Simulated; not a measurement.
# NiAs-type AcSb

Method: PBE, scalar-relativistic; no spin polarisation; PAW, 600 eV, Γ-centred 8×8×4 mesh, 0.05 eV Gaussian smearing; PAW files: the program's generated set soft_2.

```
Ac Sb
1.0
     4.73357    0.00000    0.00000
    -2.36678    4.09939    0.00000
     0.00000    0.00000    8.31114
Ac Sb
2 2
Cartesian
  0.0000 0.0000 0.0000
  0.0000 0.0000 4.1556
  0.0000 2.7329 2.0778
  2.3668 1.3665 6.2334
```

This is a trial structure made by placing the elements on a prototype's sites, so it needn't be the stable form.

The cell above was scaled in volume, and shape and atoms were relaxed at each volume within its symmetry. Energies are counted from the cell above.

Cell and atoms are those of this level's equilibrium.

| V (Å³/atom) | ΔE (meV/atom) | P (GPa) |
| --- | --- | --- |
| 38.10 | 19.1 | 2.9 |
| 38.71 | 9.9 | 2.0 |
| 39.51 | 2.4 | 1.0 |
| 40.32 | 0.0 | 0.0 |
| 41.13 | 2.2 | -0.9 |
| 41.93 | ? | ? |
| 43.14 | 24.9 | -2.7 |
| 44.35 | 48.5 | -3.6 |

Q: Fill in the withheld row.

A: ΔE (meV/atom): 8.5, P (GPa): -1.6.

Q: What do the points give for the equilibrium volume, the bulk modulus and its pressure derivative (third-order Birch–Murnaghan)?

A: V0 = 40.32 Å³/atom, B0 = 45 GPa, B0′ = 4.0.

B0·V0 = 45.4 GPa × 40.32 Å³ = 11.42 eV/atom sets the scale: near the minimum ΔE ≈ ½ B0 V0 x², with x = V/V0 − 1, and a pressure of 0.5 GPa squeezes the volume by about 1 %. At the ends of the curve: x = −5.5 % predicts 17.4 meV/atom and the run gives 19.1; x = +10.0 % predicts 56.9 meV/atom and the run gives 48.5. Compression costs more and expansion less than the parabola says, since the crystal stiffens as it shrinks; B0′ measures that.

For elements this heavy, spin–orbit coupling would shift levels and gaps; it isn't included here. The run is a metal.

Wall-clock times with 4 atoms in the input, where recorded: PBE fixed-volume relaxation (7 runs), 40 to 77 s each; PBE single point, 1.9 min. They ran on 2 threads (processor not recorded). The times give a sense of scale, and aren't a controlled comparison. The program was a development build.
